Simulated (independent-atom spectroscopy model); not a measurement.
Calculated: specular X-ray reflectivity by Parratt recursion with Névot-Croce roughness and Henke factors; no beam divergence or background; θ is the grazing angle of incidence, not 2θ. Photon energy 8047.8 eV (λ = 1.5406 Å).

Problem. A film of InSb lies on SrTiO₃ (density 5.12 g/cm³, roughness 0.18 nm). What thickness, density and surface roughness give this curve?

| θ (°) | log₁₀ R |
| --- | --- |
| 0.1 | -0.03 |
| 0.15 | -0.05 |
| 0.2 | -0.08 |
| 0.25 | -0.13 |
| 0.3 | -0.31 |
| 0.35 | -1.11 |
| 0.4 | -1.32 |
| 0.45 | -1.58 |
| 0.5 | -1.89 |
| 0.55 | -2.19 |
| 0.6 | -2.38 |
| 0.65 | -2.46 |
| 0.7 | -2.53 |
| 0.75 | -2.64 |
| 0.8 | -2.81 |
| 0.85 | -3.01 |
| 0.9 | -3.17 |
| 0.95 | -3.24 |
| 1 | -3.25 |
| 1.05 | -3.28 |
| 1.1 | -3.37 |
| 1.15 | -3.51 |
| 1.2 | -3.67 |
| 1.25 | -3.79 |
| 1.3 | -3.81 |
| 1.35 | -3.80 |
| 1.4 | -3.82 |
| 1.45 | -3.89 |
| 1.5 | -4.01 |
| 1.55 | -4.15 |
| 1.6 | -4.25 |
| 1.65 | -4.25 |
| 1.7 | -4.23 |
| 1.75 | -4.24 |
| 1.8 | -4.30 |
| 1.85 | -4.41 |
| 1.9 | -4.54 |
| 1.95 | -4.62 |
| 2 | -4.62 |
| 2.05 | -4.59 |
| 2.1 | -4.59 |
| 2.15 | -4.64 |
| 2.2 | -4.74 |
| 2.25 | -4.86 |
| 2.3 | -4.94 |
| 2.35 | -4.94 |
| 2.4 | -4.91 |
| 2.45 | -4.90 |
| 2.5 | -4.94 |
| 2.55 | -5.03 |
| 2.6 | -5.15 |
| 2.65 | -5.23 |
| 2.7 | -5.23 |
| 2.75 | -5.19 |
| 2.8 | -5.17 |
| 2.85 | -5.21 |
| 2.9 | -5.29 |
| 2.95 | -5.41 |
| 3 | -5.49 |
| 3.05 | -5.50 |

Solution. The curve was made with thickness 12.4 nm, density 5.05 g/cm³ and roughness 0.16 nm. In a fit the fringe spacing fixes the thickness, the fringe contrast the density (the film is lighter than the substrate, whose critical angle can dominate), and the decay at high angle the roughness. Three successive clear minima on this grid, from 2° to 2.7°, give λ/(2Δsin θ) ≈ 13 nm without a refraction correction.
